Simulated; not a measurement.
YN (rock salt, Fm-3m) under volume change, plane-wave PAW PBE, scaled uniformly.

| V (Å³/atom) | E − E(relaxed) (meV/atom) | P (GPa) | gap on the k-mesh (eV) |
|---|---|---|---|
| 13.432 | 70.0 | 18.33 | 0.03 |
| 13.875 | 29.4 | 11.23 | 0.10 |
| 14.318 | 6.9 | 5.17 | 0.16 |
| 14.761 | 0.0 | -0.01 | 0.21 |
| 15.204 | 6.3 | -4.43 | 0.26 |
| 15.646 | 23.9 | -8.21 | 0.30 |
| 16.089 | 51.2 | -11.45 | 0.34 |

What does a third-order Birch–Murnaghan fit give for V₀, B₀ and B′?

V₀ = 14.76 Å³/atom, B₀ = 159 GPa, B′ = 4.2.

Symmetry was held in the PBE relaxation. The run is not spin-polarised. Spin–orbit coupling is left out wherever it is not named.

Potentials: the later of the program's two PAW sets.
